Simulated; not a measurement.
NaBi:
```cif
data_BiNa
_chemical_formula_sum 'Na1 Bi1'
_space_group_name_H-M_alt 'P 1'
_space_group_IT_number 1
_cell_length_a 3.36482
_cell_length_b 3.36482
_cell_length_c 4.89939
_cell_angle_alpha 90.000
_cell_angle_beta 90.000
_cell_angle_gamma 90.000
loop_
_space_group_symop_operation_xyz
  'x, y, z'
loop_
_atom_site_label
_atom_site_type_symbol
_atom_site_fract_x
_atom_site_fract_y
_atom_site_fract_z
_atom_site_occupancy
Na1 Na 0.50000 0.50000 0.50000 1
Bi1 Bi 0.00000 0.00000 0.00000 1
```

Relaxed with plane-wave PAW PBEsol. Indices refer to the conventional cell of P4/mmm, a = b = 3.365 Å, c = 4.899 Å, α = β = γ = 90.00°.

Task: Simulate the powder diffraction pattern (Cu Kα, λ = 1.54184 Å; lines above 1 %) up to 2θ = 90°.

Result: Simulated powder pattern, Cu Kα, λ = 1.54184 Å (kinematic, ideal powder, no thermal factors, no anomalous dispersion; the 30 strongest lines at most, above 1 %, up to 2θ = 90°):

| 2θ (°) | d (Å) | I/Imax (%) | hkl |
|---|---|---|---|
| 18.11 | 4.899 | 61 | (001) |
| 26.49 | 3.365 | 51 | (100) |
| 32.27 | 2.774 | 100 | (101) |
| 36.69 | 2.450 | 18 | (002) |
| 37.81 | 2.379 | 33 | (110) |
| 42.22 | 2.140 | 30 | (111) |
| 45.82 | 1.980 | 24 | (102) |
| 53.70 | 1.707 | 24 | (112) |
| 54.55 | 1.682 | 12 | (200) |
| 56.33 | 1.633 | 3.4 | (003) |
| 57.96 | 1.591 | 13 | (201) |
| 61.64 | 1.505 | 11 | (210) |
| 63.30 | 1.469 | 15 | (103) |
| 64.81 | 1.438 | 28 | (211) |
| 67.54 | 1.387 | 12 | (202) |
| 69.86 | 1.346 | 7.4 | (113) |
| 73.92 | 1.282 | 13 | (212) |
| 78.01 | 1.225 | 2.1 | (004) |
| 80.79 | 1.190 | 3.8 | (220) |
| 82.28 | 1.172 | 5.0 | (203) |
| 83.65 | 1.156 | 4.8 | (221) |
| 84.10 | 1.151 | 4.8 | (104) |
| 86.84 | 1.122 | 2.2 | (300) |
| 88.31 | 1.107 | 13 | (213) |
| 89.68 | 1.093 | 6.1 | (301) |

The first step of the workflow began from a Materials Project structure, measured or hypothetical; the Crystallography Open Database copy checked does not list it. With Na and Bi taken as one species the cell has the higher symmetry Fm-3m, so it may be an ordered model of a mixed-site phase. Whether it is the stable phase at ambient conditions was not checked. The PBEsol relaxation kept the symmetry of its start; of distortions, only those at the zone centre were tested. Axis ratios of metals converge slowly with the k-mesh, so a and c are less sure than the volume. Scalar-relativistic: spin–orbit coupling is off unless named, which matters more the heavier the elements.

Potentials: the later of the program's two PAW sets.
